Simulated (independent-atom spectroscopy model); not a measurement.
Simulated ion backscattering from a thin film (Rutherford cross sections with L'Ecuyer screening, mean atomic weights, no energy loss or resonances); ideal resolution, and atoms about as light as the ion give no peak. Conditions: 2 MeV ⁴He ions, scattering angle 120°.

Task: Which composition gives this spectrum?

```tsv
energy (keV)	relative intensity
1718	50.3
1848	43.0
1861	100.0
```

In this model the signal per atom, relative to the largest, is 0.252 for the peak at 1718, 0.859 for the peak at 1848, 1.00 for the peak at 1861.

A. Eu₃Er₂Se₄
B. EuEr₂Se₄
C. Eu₂ErSe₅
D. Eu₂ErSe₆

Result: B. Assignments: 1718 Se, 1848 Eu, 1861 Er. Intensity over signal per atom gives Se 50.3/0.252 ≈ 200, Eu 43.0/0.859 ≈ 50, Er 100.0/1.00 ≈ 100, in the ratio 4 : 1 : 2.
